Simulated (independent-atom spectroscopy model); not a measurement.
## MgV₂C₄O₁₂: microprobe k-ratios

Material: MgV₂C₄O₁₂, density 2.894 g/cm³ (from a DFT-relaxed cell). k-ratios are calculated against notional pure-element standards by Monte Carlo with 8000 tracks; absorption is included, secondary fluorescence is not, and H to Be give no line. Absorption of lines under 1 keV comes from tables that are poor there, so their k-ratios are uncertain by tens of per cent; lines near an edge of the matrix are ill-defined too.

Beam 10 keV at normal incidence, take-off angle 40°.

```
 line  mass share (%)  k-ratio  k / mass fraction  escaping fraction  mean depth (nm)
Mg Kα             6.6   0.0498               0.75               0.71              320
 V Kα            27.8    0.224               0.81               0.99              200
 C Kα            13.1   0.0860               0.66               0.39              360
 O Kα            52.4    0.265               0.51               0.39              340
```

Run: 0.45 s of CPU time on 1 thread of Intel(R) Xeon(R) Processor @ 2.60GHz (shared host), peak memory 0.87 GiB. The time includes the standards where they had not yet been cached.
